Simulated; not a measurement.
The start is a relaxed AlCu cell, doubled along one cell vector, shaken by Gaussian noise of σ = 0.08 Å a coordinate. The structure is fully relaxed (lattice and positions, P = 0) with PBEsol (plane waves to 420 eV, PAW, scalar-relativistic). The first steps use a coarse 7×14×14 k-mesh.

Initial structure:
```
CELL_PARAMETERS angstrom
      2.74793     1.58652     8.13014
     -1.37397     0.79326     4.06507
      0.00000    -1.58652     4.06507
ATOMIC_POSITIONS crystal
  Al 0.03284 0.99598 0.93355
  Al 0.51090 0.96051 0.01813
  Cu 0.26282 0.46694 0.49586
  Cu 0.73624 0.45411 0.55289
```

Largest initial force: 1.14 eV/Å, on Al1 (atoms numbered as listed)
Relative to the parent: The parent structure is recovered, R-3m (No. 166)
Band gap at the end: zero (metallic)
Optimiser moves: 8

Final values are on a 20×20×20 k-mesh of the relaxed cell. No spin polarisation in the result.

The relaxed structure here is a generated cell of AlCu: the first start was made by placing the elements on the sites of a structure type, and the end was not matched to a known phase here, so it may be hypothetical.
